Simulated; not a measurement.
Co3Mo:
```yaml
crystal:
  lattice:
    - [3.54248, 0.00000, 0.00000]
    - [0.00000, 3.54248, 0.00000]
    - [0.00000, 0.00000, 3.54248]
  atoms:
    - { symbol: Co, position: [0.00000, 0.50000, 0.50000] }
    - { symbol: Co, position: [0.50000, 0.50000, 0.00000] }
    - { symbol: Co, position: [0.50000, 0.00000, 0.50000] }
    - { symbol: Mo, position: [0.00000, 0.00000, 0.00000] }
```
The run is spin-polarised; directions of the spins, atom by atom: up up up down (small moments, about 0.2 μB on Co and 0.1 μB on Mo).

Relaxed with PBEsol. Special points in fractions of this cell's reciprocal vectors: Γ (0.000, 0.000, 0.000); X (0.000, 0.500, 0.000); M (0.500, 0.500, 0.000); R (0.500, 0.500, 0.500).

Problem. List the band energies nearest the Fermi level at these points for the unnamed program at the PBEsol level (PAW).

Solution. In eV from the Fermi level; about four levels below and three above (degenerate sets whole), none deeper than 8.9 eV; points with the same levels are listed once.

```tsv
k	below	above
Γ ↑	-2.08 -2.08 -2.08 -0.60 -0.60 -0.08	0.22 0.22 0.22
X ↑	-1.11 -0.37 -0.25 -0.25	0.23 0.82 0.99
M ↑	-1.30 -1.30 -1.06 -0.87	0.33 0.33 0.50
R ↑	-0.62 -0.02 -0.02 -0.02	0.52 0.52 0.52
Γ ↓	-1.89 -1.89 -1.89 -0.44 -0.44	0.15 0.52 0.52 0.52
X ↓	-0.92 -0.20 -0.13 -0.13	0.52 0.95 0.95
M ↓	-1.15 -1.15 -0.91 -0.59	0.44 0.44 0.44
R ↓	-1.88 -1.88 -1.88 -0.62	0.25 0.25 0.25
```

Space group Pm-3m (Cu3Au type). A made-up cell: these elements were put on the sites of a structure type; the Crystallography Open Database copy checked does not list it. COD files the formula under space group No. 194. Whether it is the stable phase at ambient conditions was not checked. Symmetry was held in the PBEsol relaxation; its stability against distortions is not shown here. Spin order of the final state: ferrimagnetic, not a proven ground state. Spin–orbit coupling is left out wherever it is not named.

Potentials: the earlier of the program's two PAW sets. The files were generated under PBE; for other functionals the program regenerates the frozen cores, and for LDA and PBEsol the local potential too.
